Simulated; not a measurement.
A relaxation computed with an electronic-structure code, from input to last step.

```yaml
crystal:
  lattice:
    - [2.0439198454, -6.3053984797, 0.0]
    - [2.0439198454, 6.3053984797, 0.0]
    - [0.0, 0.0, 4.1331680238]
  atoms:
    - { symbol: Sc, position: [0.6532513268, 0.3467486732, 0.0] }
    - { symbol: Sc, position: [0.3467486732, 0.6532513268, 0.0] }
    - { symbol: Ga, position: [0.8237743156, 0.1762256844, 0.5] }
    - { symbol: Ga, position: [0.1762256844, 0.8237743156, 0.5] }
    - { symbol: Ga, position: [0.5, 0.5, 0.5] }
    - { symbol: Ga, position: [0.0, 0.0, 0.0] }
basis:
  ecutwfc: 420
kpoints:
  mp_grid: { grid: [10, 10, 10] }
hamiltonian:
  xc: pbesol
scf:
  occupations: { method: gaussian, width: 0.1 }
output:
  forces: true
  stress: true
  eigenvalues: true
relax:
  adjacent_minimum: "off"
  f_tol: 0.01
  max_steps: 30
  cell: { stress_tol: 0.1, fix: [volume] }
```

```bash
dft run input.yaml --threads 1 --pin off --max-ram 2560MiB --backend cpu --events-out ev --progress --plain --runs-dir out
```

Level of theory: DFT PBEsol, scalar-relativistic, plane waves, PAW.

The volume is held at 1.03 times that of the relaxed cell.

Of 5 frames 4 are shown, positions in Å and forces in eV/Å; the SCF threshold varies from step to step. Steps run on the plane waves of an earlier cell, with a Pulay correction in the pressure. The basis is chosen afresh for the last frame, the zero of the energies, and at times for earlier ones too; energy and pressure step there, also at an unchanged geometry. The mark taken_back stands on steps that the optimiser undid.

```xyz
6
Lattice="2.0439 -6.3054 0.0000 2.0439 6.3054 0.0000 0.0000 0.0000 4.1332" Properties=species:S:1:pos:R:3:forces:R:3 pbc="T T T" step=1 free_energy_over_end_meV_per_atom=0.10 pressure_GPa=-2.37
Sc    2.0439   -1.9326    0.0000    0.0000    0.0454    0.0000
Sc    2.0439    1.9326    0.0000    0.0000   -0.0454    0.0000
Ga    2.0439   -4.0831    2.0666    0.0000    0.0364    0.0000
Ga    2.0439    4.0831    2.0666    0.0000   -0.0364    0.0000
Ga    2.0439    0.0000    2.0666    0.0000    0.0000    0.0000
Ga    0.0000    0.0000    0.0000    0.0000    0.0000    0.0000
6
Lattice="2.0438 -6.3165 0.0000 2.0438 6.3165 0.0000 0.0000 0.0000 4.1261" Properties=species:S:1:pos:R:3:forces:R:3 pbc="T T T" step=2 free_energy_over_end_meV_per_atom=0.16 pressure_GPa=-2.25 taken_back
Sc    2.0438   -1.9213    0.0000    0.0000   -0.0912    0.0000
Sc    2.0438    1.9213    0.0000    0.0000    0.0912    0.0000
Ga    2.0438   -4.0811    2.0631    0.0000    0.0160    0.0000
Ga    2.0438    4.0811    2.0631    0.0000   -0.0160    0.0000
Ga    2.0438    0.0000    2.0631    0.0000    0.0000    0.0000
Ga    0.0000    0.0000    0.0000    0.0000    0.0000    0.0000
6
Lattice="2.0438 -6.3087 0.0000 2.0438 6.3087 0.0000 0.0000 0.0000 4.1313" Properties=species:S:1:pos:R:3:forces:R:3 pbc="T T T" step=3 free_energy_over_end_meV_per_atom=0.01 pressure_GPa=-2.31
Sc    2.0438   -1.9281    0.0000    0.0000   -0.0013    0.0000
Sc    2.0438    1.9281    0.0000    0.0000    0.0013    0.0000
Ga    2.0438   -4.0781    2.0656    0.0000    0.0120    0.0000
Ga    2.0438    4.0781    2.0656    0.0000   -0.0120    0.0000
Ga    2.0438    0.0000    2.0656    0.0000    0.0000    0.0000
Ga    0.0000    0.0000    0.0000    0.0000    0.0000    0.0000
6
Lattice="2.0436 -6.3087 0.0000 2.0436 6.3087 0.0000 0.0000 0.0000 4.1316" Properties=species:S:1:pos:R:3:forces:R:3 pbc="T T T" step=5 free_energy_over_end_meV_per_atom=0.00 pressure_GPa=-2.30
Sc    2.0436   -1.9278    0.0000    0.0000   -0.0016    0.0000
Sc    2.0436    1.9278    0.0000    0.0000    0.0016    0.0000
Ga    2.0436   -4.0757    2.0658    0.0000    0.0015    0.0000
Ga    2.0436    4.0757    2.0658    0.0000   -0.0015    0.0000
Ga    2.0436    0.0000    2.0658    0.0000    0.0000    0.0000
Ga    0.0000    0.0000    0.0000    0.0000    0.0000    0.0000
```

Time: 5.4 min on 1 thread of Arm Neoverse V1, on a shared host, peak memory 0.86 GiB.